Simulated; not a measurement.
**Polymorphs of Ti₂SiNi₃**

All numbers below come from an electronic-structure code, DFT PBE, scalar-relativistic, plane waves, PAW. All cells share a 420 eV cutoff and Γ-centred k meshes spaced at most about 0.3 Å⁻¹ (about 0.25 or finer for metals, 2π included). Spin is collinear in cells that carry moments; the others ran without spin or lost their moments.

Energies over the elements count from the elements' standard structures at the same level, with no fitted energy shifts.

All energies are static (0 K, no zero-point motion). Only the structures computed here compete, so a lower one can exist. The magnetic state reached may not be the lowest.

Invented guesses and database cells were relaxed alike, and ends that match in structure, energy and magnetic state were merged. ΔE counts from the first row. Coordination counts Ni or Ti atoms around Si (for each partner element, those within 1.25 times its shortest distance or 1.15 times the sum of covalent radii, where it is the nearest in units of that sum or under 1.3; a plus sign parts groups by distance over the sum of covalent radii). The ends were matched against large subsets of the Crystallography Open Database and the Materials Project, so a missing match doesn't prove that a structure is unreported.

```
#              reached from  type and space group  atoms  Å³/atom  coordination  ΔE (meV/atom)  gap on mesh (eV)           moments       in databases
1  a Materials Project cell    P6_3/mmc (No. 194)     12     12.7         Si 12              0              0.00              none  Materials Project
2               random cell      P6/mmm (No. 191)      6     14.7          Si 6            527              0.00  parallel, 0.9 μB           no match
3               random cell      P6/mmm (No. 191)      6     14.4          Si 6            625              0.00              none           no match
4               random cell      I4/mmm (No. 139)      6     15.5        Si 4+8            938              0.00              none           no match
```

The lowest: Space group P6_3/mmc (No. 194), hexagonal, a = 4.825 Å, c = 7.540 Å. Ti is surrounded by 3 Ni at 2.67 Å, 3 Si at 2.81 Å, 6 Ni at 2.83 Å and 4 Ti at 2.90–2.97 Å; Si is surrounded by 6 Ni at 2.36 Å and 6 Ti at 2.81 Å; around Ni lie 2 Si at 2.36 Å, 4 Ni at 2.37–2.45 Å, 2 Ti at 2.67 Å and 4 Ti at 2.83 Å. Its energy over the elements is −0.62 eV/atom. It lies below the elements, which doesn't yet make it stable against other compounds or structures. Materials Project cells can be hypothetical, and an observed structure of this formula, if there is one, may be missing.

```cif
data_structure
_symmetry_space_group_name_H-M 'P6_3/mmc'
_symmetry_Int_Tables_number 194
_cell_length_a 4.8255
_cell_length_b 4.8255
_cell_length_c 7.5397
_cell_angle_alpha 90.000
_cell_angle_beta 90.000
_cell_angle_gamma 120.000
_cell_volume 152.04
loop_
_atom_site_label
_atom_site_type_symbol
_atom_site_symmetry_multiplicity
_atom_site_Wyckoff_symbol
_atom_site_fract_x
_atom_site_fract_y
_atom_site_fract_z
_atom_site_occupancy
Ti1 Ti 4 f 0.66667 0.33333 0.05330 1
Si1 Si 2 a 0.00000 0.00000 0.50000 1
Ni1 Ni 6 h 0.33878 0.16939 0.75000 1
```

The second: Space group P6/mmm (No. 191), hexagonal, a = 4.831 Å, c = 4.362 Å. Ti has 6 Ni at 2.59 Å and 3 Ti at 2.79 Å; around Si lie 6 Ni at 2.42 Å; around Ni lie 4 Ni at 2.42 Å, 2 Si at 2.42 Å and 4 Ti at 2.59 Å. Counting Ni or Ti atoms around Si, the first has Si 12 and the second has Si 6. Shaken at random and relaxed again, row 1 came back. Cells without such a test can be saddle points. Some structure types and database cells were kept out of the candidates from the start, so a known form may be missing.
